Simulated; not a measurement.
CeO (rock salt, space group No. 225), a = 4.968 Å, b = 4.968 Å, c = 4.968 Å, α = 90.00°, β = 90.00°, γ = 90.00°; the cell used has 2 atoms.

Relaxed with r²SCAN.

Problem. Tabulate the valence density and the electron localisation function along the shortest Ce–Ce contact (3.51 Å), r²SCAN (plane waves, PAW).

Solution. 

| distance from Ce (Å) | density (e/Å³) | ELF |
|---|---|---|
| 0.35 | 0.45 | 0.42 |
| 0.53 | 2.40 | 0.81 |
| 0.70 | 2.26 | 0.88 |
| 0.88 | 1.36 | 0.83 |
| 1.05 | 0.67 | 0.64 |
| 1.23 | 0.32 | 0.31 |
| 1.41 | 0.17 | 0.11 |
| 1.58 | 0.12 | 0.06 |
| 1.76 | 0.10 | 0.05 |
| 1.93 | 0.12 | 0.06 |
| 2.11 | 0.17 | 0.11 |
| 2.28 | 0.32 | 0.31 |
| 2.46 | 0.67 | 0.64 |
| 2.63 | 1.36 | 0.83 |
| 2.81 | 2.26 | 0.88 |
| 2.99 | 2.40 | 0.81 |
| 3.16 | 0.45 | 0.42 |

The density is the valence pseudo-density with augmentation charge, so density and ELF within about 1 Å of a nucleus are not all-electron values.

Space group Fm-3m (rock salt). The workflow started from a Materials Project entry (that database holds measured and hypothetical structures alike); the Crystallography Open Database copy checked does not list it. Its standing as an ambient phase is unchecked. The cell was relaxed with r²SCAN under the symmetry of its start; of distortions, only those at the zone centre were tested. The run is not spin-polarised. The 4f shell is in the valence. No Hubbard U is applied. Scalar-relativistic: spin–orbit coupling is off unless named, which matters more the heavier the elements.

Potentials: the later of the program's two PAW sets.
